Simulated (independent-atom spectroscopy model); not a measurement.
Simulated ion backscattering from a thin film (Rutherford cross sections with L'Ecuyer screening, mean atomic weights, no energy loss or resonances); ideal resolution, and atoms about as light as the ion give no peak. Conditions: 2 MeV ⁴He ions, scattering angle 170°.

**Question.** Which composition gives this spectrum?

```
energy (keV)  relative intensity
         856                 3.4
        1607                15.7
        1850               100.0
```

In this model the signal per atom, relative to the largest, is 0.0115 for the peak at 856, 0.157 for the peak at 1607, 1.00 for the peak at 1850.

A. Tl₂Ge₃F
B. TlGeF₃
C. Tl₂GeF₆
D. Tl₃GeF₇

**Answer.** B. Assignments: 856 F, 1607 Ge, 1850 Tl. Intensity over signal per atom gives F 3.4/0.0115 ≈ 300, Ge 15.7/0.157 ≈ 100, Tl 100.0/1.00 ≈ 100, in the ratio 3 : 1 : 1.
